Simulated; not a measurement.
Problem. Each is relaxed and computed with PBEsol (plane waves, PAW). Which is the only one with a gap?
(A) ZrSi, Cmcm (Zr on 4c, Si on 4c)
(B) VSi2, P6_222 (V on 3d, Si on 6j)
(C) ScSi, Cmcm (Sc on 4c, Si on 4c)
(D) Si3N4, P6_3/m (Si on 6h, N on 2c, N on 6h)

Solution. D, Si3N4, P6_3/m (Si on 6h, N on 2c, N on 6h). Si3N4: gap 4.19 eV (indirect); ScSi: metal; ZrSi: metal; VSi2: metal. Standing as an ambient phase not checked: ScSi, Cmcm (Sc on 4c, Si on 4c); ZrSi, Cmcm (Zr on 4c, Si on 4c). All cells were relaxed under the symmetry of their starts (and spin orders); stability against distortions was not tested throughout. Rows with no word on spin ran without spin polarisation. Scalar-relativistic: spin–orbit coupling is off unless named, which matters more the heavier the elements.

Potentials: the later of the program's two PAW sets.
